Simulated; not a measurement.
AlN (rock salt), relaxed and computed with several functionals (plane waves, PAW).

```csv
functional,a (Å),gap (eV),ΔH_f (eV/atom),B₀ by P(V) fit (GPa)
PBEsol,4.045,4.55,-1.36,263
PBE,4.071,4.44,-1.19,251
r²SCAN,4.038,5.52,-1.46,276
```

Not the usual ambient phase: AlN, rock salt. All cells were relaxed under the symmetry of their starts (and spin orders); stability against distortions was not tested throughout.

Potentials: the later of the program's two PAW sets.

The program is a plane-wave DFT code.

Formation energies count from the lowest solids of the elements computed at the same level, not from gases.
